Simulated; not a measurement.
**Cs3Y2I3Br6 — ⁷⁹Br nuclear quadrupole resonance**

Cell: an entry of the Crystallography Open Database (COD), relaxed with PBE at fixed cell and then changed (all 12 I of one site replaced by Br, ions relaxed).

```
CELL_PARAMETERS angstrom
8.40600 0.00000 0.00000
-4.20300 7.27981 0.00000
0.00000 0.00000 21.28000
ATOMIC_POSITIONS crystal
Cs 0.00000 0.00000 0.25000
Cs 0.00000 0.00000 0.75000
Cs 0.33333 0.66667 0.06241
Cs 0.66667 0.33333 0.56241
Cs 0.33333 0.66667 0.43759
Cs 0.66667 0.33333 0.93759
Y 0.66667 0.33333 0.15220
Y 0.33333 0.66667 0.65220
Y 0.66667 0.33333 0.34780
Y 0.33333 0.66667 0.84780
I 0.50314 0.00627 0.25000
I 0.49686 0.50314 0.75000
I 0.99373 0.49686 0.25000
I 0.49686 0.99373 0.75000
I 0.50314 0.49686 0.25000
I 0.00627 0.50314 0.75000
Br 0.82643 0.65286 0.08670
Br 0.17357 0.82643 0.58670
Br 0.34714 0.17357 0.08670
Br 0.17357 0.34714 0.58670
Br 0.82643 0.17357 0.08670
Br 0.65286 0.82643 0.58670
Br 0.34714 0.17357 0.41330
Br 0.17357 0.82643 0.91330
Br 0.82643 0.65286 0.41330
Br 0.65286 0.82643 0.91330
Br 0.82643 0.17357 0.41330
Br 0.17357 0.34714 0.91330
```

Atoms are numbered from 1 in the order listed; like atoms form one site, named after its first atom.

The numbers come from a DFT calculation (PBE, plane waves and PAW, scalar-relativistic, 420 eV cutoff, Γ-centred 4×4×2 k-points, Fermi–Dirac smearing 0.02 eV).

⁷⁹Br: I = 3/2, Q = 308.7 mb (year-2017 value). Static lattice, zero field.

Q: At which frequencies do the ⁷⁹Br NQR lines lie?

A: For I = 3/2 there is one line, ν = (|C_Q|/2)(1 + η²/3)^½.

```tsv
site	atoms	V_zz (10²¹ V/m²)	C_Q (MHz)	η	line frequencies (MHz)
Br	17, 18, 19, 20, 21, 22, …	5.35	39.9	0.13	20.0
```

Q: And for ⁸¹Br (I = 3/2, Q = 257.9 mb) on Br?

A: C_Q scales with Q to 33.3 MHz, with lines at 16.7 MHz.

At Br V_zz points along its bond to Y (within 3°).

Without spin–orbit coupling (the program notes it for Y) the gradients can shift by some per cent, and by up to a factor of two, as the program warns.

Time and hardware: the run behind this (28 atoms in its input) took 7.6 min of wall time on 4 threads of Arm Neoverse N1. Command: `dft run input.yaml --threads 4 --pin off --max-ram 8192MiB --backend cpu --events-out ev --progress --plain --runs-dir out`. The host was shared with other jobs. The program was a development build.
